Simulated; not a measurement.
Li₄Nb₆NiO₁₈:
```yaml
crystal:
  lattice:
    - [5.14283, 0.00000, 0.00000]
    - [-2.57142, 4.45382, 0.00000]
    - [0.00000, 0.00000, 13.91867]
  atoms:
    - { symbol: Li, position: [0.66667, 0.33333, 0.55617] }
    - { symbol: Li, position: [0.33333, 0.66667, 0.38949] }
    - { symbol: Li, position: [0.33333, 0.66667, 0.88147] }
    - { symbol: Li, position: [0.00000, 0.00000, 0.72062] }
    - { symbol: Nb, position: [0.33333, 0.66667, 0.16654] }
    - { symbol: Nb, position: [0.66667, 0.33333, 0.33780], spin: 0.0 }
    - { symbol: Nb, position: [0.00000, 0.00000, 0.50270] }
    - { symbol: Nb, position: [0.33333, 0.66667, 0.66832] }
    - { symbol: Nb, position: [0.66667, 0.33333, 0.83583] }
    - { symbol: Nb, position: [0.00000, 0.00000, 0.99392] }
    - { symbol: Ni, position: [0.00000, 0.00000, 0.20704], spin: 1.6 }
    - { symbol: O, position: [0.05199, 0.73640, 0.10687], spin: 0.1 }
    - { symbol: O, position: [0.68441, 0.94801, 0.10687], spin: 0.1 }
    - { symbol: O, position: [0.00770, 0.36466, 0.27302], spin: 0.0 }
    - { symbol: O, position: [0.26360, 0.31559, 0.10687], spin: 0.1 }
    - { symbol: O, position: [0.35696, 0.99230, 0.27302], spin: 0.0 }
    - { symbol: O, position: [0.63534, 0.64304, 0.27302], spin: 0.0 }
    - { symbol: O, position: [0.70183, 0.04551, 0.43726] }
    - { symbol: O, position: [0.34368, 0.29817, 0.43726] }
    - { symbol: O, position: [0.67649, 0.71268, 0.60259] }
    - { symbol: O, position: [0.95449, 0.65632, 0.43726] }
    - { symbol: O, position: [0.03619, 0.32351, 0.60259] }
    - { symbol: O, position: [0.28732, 0.96381, 0.60259] }
    - { symbol: O, position: [0.37236, 0.38018, 0.76807] }
    - { symbol: O, position: [0.00782, 0.62764, 0.76807] }
    - { symbol: O, position: [0.33426, 0.03294, 0.93101] }
    - { symbol: O, position: [0.61982, 0.99218, 0.76807] }
    - { symbol: O, position: [0.69869, 0.66574, 0.93101] }
    - { symbol: O, position: [0.96706, 0.30131, 0.93101] }
```

Relaxed with r²SCAN. Special points in fractions of this cell's reciprocal vectors: Γ (0.000, 0.000, 0.000); M (0.500, 0.000, 0.000); K (0.333, 0.333, 0.000); A (0.000, 0.000, 0.500); L (0.500, 0.000, 0.500); H (0.333, 0.333, 0.500); H2 (0.333, 0.333, -0.500).

List the band energies nearest the valence-band maximum at these points for r²SCAN (plane waves, PAW).

In eV from the valence-band maximum; about four levels below and three above (degenerate sets whole), none deeper than 8.9 eV; points with the same levels are listed once.

```csv
k,below,above
Γ ↑,-0.73 -0.73 -0.04 -0.04,3.08 3.08 3.43
M ↑,-0.84 -0.68 -0.17 -0.07,3.10 3.29 3.37
K ↑,-0.77 -0.73 -0.22 -0.02,3.12 3.18 3.19
A ↑,-0.74 -0.74 -0.04 -0.04,3.16 3.16 3.43
L ↑,-0.81 -0.67 -0.17 -0.08,3.12 3.30 3.41
H ↑,-0.78 -0.69 -0.23 -0.03,3.19 3.27 3.29
Γ ↓,-0.77 -0.77 -0.19 -0.11 -0.11,2.83 2.83 3.34 3.34
M ↓,-0.86 -0.23 -0.14 0.00,2.86 3.07 3.19
K ↓,-0.93 -0.14 -0.12 -0.09,2.65 3.05 3.21
A ↓,-0.75 -0.75 -0.19 -0.11 -0.11,2.84 2.84 3.32 3.32
L ↓,-0.85 -0.23 -0.14 0.00,2.84 3.05 3.30
H ↓,-0.94 -0.14 -0.12 -0.09,2.65 3.05 3.29
```

Space group P3. The cell is a hypothetical ordered model of Ni-doped LiNbO₃, with one Ni and one vacancy in place of two Li, repeated in every cell; it is not a known compound. The r²SCAN relaxation kept the symmetry of its start; whether a distortion lowers the energy is not shown. Magnetic state: ferromagnetic, the only order run, not a proven ground state. Other orbital occupations within this spin state were not tried. No Hubbard U is applied. Scalar-relativistic: spin–orbit coupling is off unless named, which matters more the heavier the elements.

Potentials: the later of the program's two PAW sets.
